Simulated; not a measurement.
SrIr2 (cubic Laves, MgCu2 type)

```cif
data_Ir16Sr8
_chemical_formula_sum 'Sr8 Ir16'
_space_group_name_H-M_alt 'Fd-3m :1'
_space_group_IT_number 227
_space_group_name_Hall 'F 4d 2 3 -1d'
_cell_length_a 7.74588
_cell_length_b 7.74588
_cell_length_c 7.74588
_cell_angle_alpha 90.000
_cell_angle_beta 90.000
_cell_angle_gamma 90.000
loop_
_atom_site_label
_atom_site_type_symbol
_atom_site_symmetry_multiplicity
_atom_site_Wyckoff_symbol
_atom_site_fract_x
_atom_site_fract_y
_atom_site_fract_z
_atom_site_occupancy
Sr1 Sr 8 a 0.00000 0.00000 0.00000 1
Ir1 Ir 16 d 0.62500 0.62500 0.62500 1
```
(The calculation used a cell of 6 atoms; values per cell refer to that cell.)

This relaxed cell (volume V₀) is scaled evenly in all directions, its shape held. Symmetry pins the atoms to their sites.

All values below come from PBE (plane waves to 420 eV, PAW, scalar-relativistic). k mesh 11×11×11 (Γ-centred), Fermi-Dirac smearing 0.05 eV. E stands for the smeared free energy. Spin-orbit coupling is left out, though Ir is heavy. SrIr2 is run without spin polarisation. SrIr2 was relaxed with its symmetry unable to fall. ΔE is measured from the relaxed starting cell. The last digit holds for this mesh only.

| V (Å³/atom) | ΔE (meV/atom) |
|---|---|
| 16.266 | 319.4 |
| 16.782 | 209.0 |
| 17.299 | 126.3 |
| 17.815 | 67.1 |
| 18.332 | 28.2 |
| 18.848 | 6.7 |
| 19.364 | 0.0 |
| 19.881 | 6.0 |
| 20.397 | 22.9 |
| 20.913 | 49.2 |
| 21.430 | 83.3 |
| 21.946 | 124.2 |
| 22.463 | 170.9 |

Q: What is the fitted pressure derivative B₀′?

A: 4.8.

Q: What bulk modulus B₀ follows from a third-order Birch-Murnaghan fit?

A: 147 GPa. Check by three points about V = 19.364 Å³/atom, step 1.033: d²E/dV² ≈ (28 − 2·0 + 23) meV / 1.033² = 0.0478 eV/Å⁶, and V·d²E/dV² × 160.2 = 148 GPa.

(A scan under strain: stresses follow from slopes of the energy per volume, elastic moduli from its curvatures.)
